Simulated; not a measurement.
LaSb: stiffness from a series of strains

```xyz
2
Lattice="0.0000 3.2450 3.2450 3.2450 0.0000 3.2450 3.2450 3.2450 0.0000" Properties=species:S:1:pos:R:3 pbc="T T T"
La    0.0000    0.0000    0.0000
Sb    3.2450    3.2450    3.2450
```

Atom numbers follow the list: La1, Sb2.

The cell is COD entry 1537613, as deposited and not checked against the literature; nothing was relaxed.

No spin–orbit coupling, which matters for the heavy atoms here.

The calculation used DFT, PBEsol, all-electron LAPW, scalar-relativistic.

Numerical set-up: a Γ-centred 10×10×10 k mesh, Fermi–Dirac smearing of 0.05 eV, basis error target 1 meV/atom, no spin polarisation.

The strain is applied along the Cartesian axes of the cell as listed (γ is the engineering shear, twice εxy = εyz = εzx). Fractional coordinates are held (clamped ions).

σ is the change of stress from the unstrained cell, whose pressure is -0.93 GPa (positive in compression); in σ tension is positive, so slopes are stress–strain coefficients at that pressure. In a metal the k mesh adds noise.

Only quantities that a quadratic follows smoothly over the whole series are listed; rougher ones are left out.

```
      γ  σxy (GPa)
-0.0200      -0.35
-0.0100      -0.18
 0.0000       0.00
 0.0200       0.39
```

(1) Fit the series and read off the stiffness at zero strain.

(2) One run, at γ = 0.0100, is withheld. Predict its row.

Results:

(1) Least-squares fits y = p0 + p1 x + p2 x² to the rows give σxy (GPa): p1 = 18.5, p2 = 50. So C44 (clamped ions) = 18 GPa.

(2) The fits give 0.19; the run gave 0.19.

Cost: 5 timed runs behind this (inputs of 2 atoms) took 19 to 37 s of wall time each (median 35 s), on one thread of Arm Neoverse V2. Launch command: `dft run input.yaml --threads 1 --pin off --max-ram 3072MiB --backend cpu --events-out ev --progress --plain --runs-dir out`. The hosts were shared, so the times are rough. The program was a development build.
